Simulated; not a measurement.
**Relaxing PdPt**

These are results of an electronic-structure code, DFT PBE, scalar-relativistic, plane waves, PAW, not measurements. (420 eV cutoff, 18×18×18 k-mesh, Gaussian smearing of 0.10 eV, no spin polarisation)

What was changed in NiPt: Ni → Pd on all its sites, cell and atoms relaxed.

Spin–orbit coupling is left out, which can shift energies with elements as heavy as these.

Input:

```yaml
crystal:
  lattice:
    - [1.4116548265, 0.8150192941, 4.4093200835]
    - [-1.4116548265, 0.8150192941, 4.4093200835]
    - [0.0, -1.6300385881, 4.4093200835]
  atoms:
    - { symbol: Pd, position: [0.0, 0.0, 0.0] }
    - { symbol: Pt, position: [0.5, 0.5, 0.5] }
basis:
  ecutwfc: 420
kpoints:
  mp_grid: { grid: [18, 18, 18] }
hamiltonian:
  xc: pbe
scf:
  occupations: { method: gaussian, width: 0.1 }
output:
  forces: true
  stress: true
  eigenvalues: true
relax:
  adjacent_minimum: "off"
  f_tol: 0.01
  max_steps: 60
  cell: { stress_tol: 0.1 }
```

F is the free energy. Steps run on the plane waves of an earlier cell, but the last one, and at times one on the way, on a freshly chosen basis, so a repeated geometry can differ a little in energy.

At step 3 the energy rises: a step can overshoot before the optimiser corrects it.

Steps:

```tsv
step	F − F(1) (eV)	largest force component (eV/Å)	V (Å³/atom)	P (GPa)
1	0.0000	0.000	15.219	3.23
2	-0.0277	0.000	15.640	-2.85
3	-0.0170	0.000	15.118	4.71
4	-0.0322	0.000	15.440	-0.25
5	-0.0322	0.000	15.422	0.00
6	-0.0323	0.000	15.422	0.00
```

Relaxed structure:

```cif
data_structure
_symmetry_space_group_name_H-M 'P 1'
_symmetry_Int_Tables_number 1
_cell_length_a 4.8591
_cell_length_b 4.8591
_cell_length_c 4.8591
_cell_angle_alpha 33.332
_cell_angle_beta 33.332
_cell_angle_gamma 33.332
_cell_volume 30.84
loop_
_atom_site_label
_atom_site_type_symbol
_atom_site_fract_x
_atom_site_fract_y
_atom_site_fract_z
_atom_site_occupancy
Pd1 Pd 0.00000 0.00000 0.00000 1
Pt1 Pt 0.50000 0.50000 0.50000 1
```

It takes space group R-3m (No. 166, trigonal). Conventional cell: a = 2.787 Å, b = 2.787 Å, c = 13.755 Å, α = 90.00°, β = 90.00°, γ = 120.00°. Around Pd (site symmetry -3m) lie 6 Pd at 2.79 Å and 6 Pt at 2.80 Å. Pt (site symmetry -3m) has 6 Pt at 2.79 Å and 6 Pd at 2.80 Å as nearest neighbours.

The run converged. The run took roughly 60 core-seconds.